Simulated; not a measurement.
An input:

Input:
```yaml
crystal:
  lattice:
    - [3.3129329313, 0.0, 0.0]
    - [0.0, 3.3129329313, 0.0]
    - [0.0, 0.0, 7.3216133495]
  atoms:
    - { symbol: Zr, position: [0.0, 0.5, 0.6905835291] }
    - { symbol: Zr, position: [0.5, 0.0, 0.3094164709] }
    - { symbol: Si, position: [0.5, 0.5, 0.0] }
    - { symbol: Si, position: [0.0, 0.0, 0.0] }
    - { symbol: O, position: [0.0, 0.5, 0.3895000311] }
    - { symbol: O, position: [0.5, 0.0, 0.6104999689] }
kpoints:
  mp_grid: { grid: [12, 12, 6] }
basis: { xc_grid: 2 }
hamiltonian:
  xc: pbe
  pseudopotentials: { kind: paw }
scf:
  occupations: { method: gaussian, width: 0.05 }
relax:
  f_tol: 0.01
  max_steps: 60
  cell: { stress_tol: 0.015 }
output: { eigenvalues: true }
```

Problem. How many symmetry operations and irreducible k-points will the run report?

Solution. 16 operations, 112 of 864 k-points.

Problem. With a cutoff of 420 eV, how many plane waves at Γ?

Solution. 1609.

It took roughly 60 core-seconds on shared server cores.

Space group P4/nmm. The workflow started from a Materials Project entry (that database holds measured and hypothetical structures alike); the Crystallography Open Database copy checked does not list it. Whether it is the stable phase at ambient conditions was not checked. The cell was relaxed with PBE under the symmetry of its start; its stability against distortions is not shown here. The run is not spin-polarised.

Potentials: the later of the program's two PAW sets.

The program is a plane-wave DFT code.
